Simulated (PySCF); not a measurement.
# CH4Ge (SMILES [CH3][GeH]): values from several kinds of calculation

```
quantity                         value                    level  conditions
--------------------------  ----------  -----------------------  ----------
dipole moment                   0.74 D  B3LYP/def2-TZVPD, PySCF         [1]
dipole moment                   0.87 D     HF/def2-TZVPD, PySCF         [1]
highest occupied level        -6.24 eV  B3LYP/def2-TZVPD, PySCF         [1]
highest occupied level        -8.65 eV     HF/def2-TZVPD, PySCF         [1]
mean static polarisability  50.8 bohr³  B3LYP/def2-TZVPD, PySCF         [1]
mean static polarisability  49.4 bohr³     HF/def2-TZVPD, PySCF         [1]
orbital gap                    3.41 eV  B3LYP/def2-TZVPD, PySCF         [1]
orbital gap                    9.22 eV     HF/def2-TZVPD, PySCF         [1]
```

[1] gas phase, geometry ωB97X-D3(BJ)/def2-TZVP.

Read each number with its level of theory.
